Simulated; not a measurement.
Problem. CdTe (rock salt, Fm-3m) is relaxed with PBE in a plane-wave PAW code. What lattice parameters of the conventional cell result?

Solution. a = 6.123 Å.

Problem. Is it a metal or does it have a gap at this level?

Solution. No gap at this level.

This is a known high-pressure phase of the composition, computed here at zero pressure and temperature. The PBE relaxation kept the symmetry of its start; whether a distortion lowers the energy is not shown. Spin–orbit coupling is left out wherever it is not named.

Potentials: the later of the program's two PAW sets.
